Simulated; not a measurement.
The cell whose phonons are given is a generated cell of Nb: the first start was made by placing the elements on the sites of a structure type, and the end was not matched to a known phase here, so it may be hypothetical. Known forms of Nb include space group No. 229.

Phonons of a relaxed structure of Nb by density-functional perturbation theory (low response-accuracy setting, no LO–TO term) at Γ and zone-boundary points with q components 0 or ½ of the primitive reciprocal vectors. Method: r2SCAN (plane waves to 500 eV, PAW, scalar-relativistic). Γ-centred k-mesh 20×20×20, Fermi–Dirac smearing 0.05 eV. The values are rounded to 5 cm⁻¹; in metals and narrow-gap cells they move by 10 % and more with mesh and smearing.

```yaml
crystal:
  lattice:
    - [0.00000, 2.10620, 2.10620]
    - [2.10620, 0.00000, 2.10620]
    - [2.10620, 2.10620, 0.00000]
  atoms:
    - { symbol: Nb, position: [0.00000, 0.00000, 0.00000] }
```

Space group Fm-3m (No. 225), fcc (Cu type).

| q | wavenumbers (cm⁻¹; i marks imaginary) |
|---|---|
| Γ | 0 (×3) |
| L (½, 0, 0) | 45i (×2), 255 |
| X (½, ½, 0) | 145 (×2), 190 |

It is dynamically unstable: imaginary modes at L (½, 0, 0) (45i cm⁻¹).

Following the mode at L (½, 0, 0) (one member of a degenerate set): The pattern moves Nb by 1.00 (largest amplitude of each element, relative to the largest of all) and lowers the symmetry to P-1 (No. 2) in a cell of 2 atoms. On relaxation it does not go back: it reaches Im-3m (No. 229), bcc (W type), 0.33 eV/atom below the parent; volume -3.6 %.

Nb is taken in the cubic space group Im-3m (No. 229), the bcc (W type) structure, Pearson symbol cI2. Cell: a = b = c = 3.3026 Å, α = β = γ = 90.00°. Nb on 2a is surrounded by 8 Nb at 2.860 Å and 6 Nb at 3.303 Å. (Neighbours: up to the widest gap in distance over summed covalent radii, below 1.35, at either atom.)
(The calculation used a cell of 1 atom; values per cell refer to that cell.)

No spin polarisation in the result.
